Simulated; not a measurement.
SrTiO3:
```cif
data_O6Sr2Ti2
_chemical_formula_sum 'Sr2 Ti2 O6'
_space_group_name_H-M_alt 'P 1'
_space_group_IT_number 1
_cell_length_a 5.50493
_cell_length_b 5.50493
_cell_length_c 5.50493
_cell_angle_alpha 120.205
_cell_angle_beta 120.205
_cell_angle_gamma 89.645
loop_
_space_group_symop_operation_xyz
  'x, y, z'
loop_
_atom_site_label
_atom_site_type_symbol
_atom_site_fract_x
_atom_site_fract_y
_atom_site_fract_z
_atom_site_occupancy
Sr1 Sr 0.75000 0.25000 0.50000 1
Sr2 Sr 0.25000 0.75000 0.50000 1
Ti1 Ti 0.00000 0.00000 0.00000 1
Ti2 Ti 0.50000 0.50000 0.00000 1
O1 O 0.77464 0.27464 0.04929 1
O2 O 0.22536 0.72536 0.95071 1
O3 O 0.27464 0.22536 0.50000 1
O4 O 0.72536 0.77464 0.50000 1
O5 O 0.75000 0.75000 0.00000 1
O6 O 0.25000 0.25000 0.00000 1
```

Relaxed with PBEsol.

Q: Decompose the optical modes at the zone centre into irreducible representations, and say which are infrared and Raman allowed.

A: Point group 4/mmm: Γ_opt = A1g + A1u + 2A2g + 3A2u + B1g + B1u + 2B2g + 3Eg + 5Eu. Infrared: A2u, Eu. Raman: A1g, B1g, B2g, Eg.

Q: Assign frequencies (DFPT, plane-wave PAW PBEsol; without the LO–TO term).

A: Eu 66i, A2u 61i, Eg 35, A1g 125, Eg 136, B2g 141, Eu 159, A2u 167, Eu 244, B1u 255, A1u 424, Eu 427, B2g 429, Eg 430, A2g 465, B1g 474, Eu 523, A2u 527, A2g 821 cm⁻¹.

Subscripts of B labels follow the axes of the standard setting.

Space group I4/mcm. The first step of the workflow began from a Materials Project structure, measured or hypothetical; the Crystallography Open Database files this formula in space group No. 140, but the cells were not matched. It is not the phase usual at ambient conditions (space group No. 221). Symmetry was held in the PBEsol relaxation. At this level the phase is dynamically unstable (imaginary phonons). No spin polarisation was allowed.

Potentials: the earlier of the program's two PAW sets. The files were generated under PBE; for other functionals the program regenerates the frozen cores, and for LDA and PBEsol the local potential too.
